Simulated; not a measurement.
HfCo:
```yaml
crystal:
  lattice:
    - [3.16687, 0.00000, 0.00000]
    - [0.00000, 3.16687, 0.00000]
    - [0.00000, 0.00000, 3.16687]
  atoms:
    - { symbol: Hf, position: [0.00000, 0.00000, 0.00000] }
    - { symbol: Co, position: [0.50000, 0.50000, 0.50000] }
```
The run is spin-polarised; directions of the spins, atom by atom: 0 ↓.

Relaxed with PBE.

Question: Give the Bader charges and basin volumes of the independent atoms, PBE (plane waves, PAW).

Answer: 

| atom | Bader charge (e) | Bader volume (Å³) |
|---|---|---|
| Hf1 | +1.25 | 14.6 |
| Co2 | -1.25 | 17.2 |

Space group Pm-3m (CsCl type). The workflow started from a Materials Project entry (that database holds measured and hypothetical structures alike); the Crystallography Open Database files this formula in space group No. 221, but the cells were not matched. Its standing as an ambient phase is unchecked. The cell was relaxed with PBE under the symmetry of its start; whether a distortion lowers the energy is not shown. The final state is ferromagnetic, chosen from 4 collinear starts compared on coarse meshes (ties went to the first, and starts can fall back to one state), not a proven ground state. Scalar-relativistic: spin–orbit coupling is off unless named, which matters more the heavier the elements.

Potentials: the later of the program's two PAW sets.
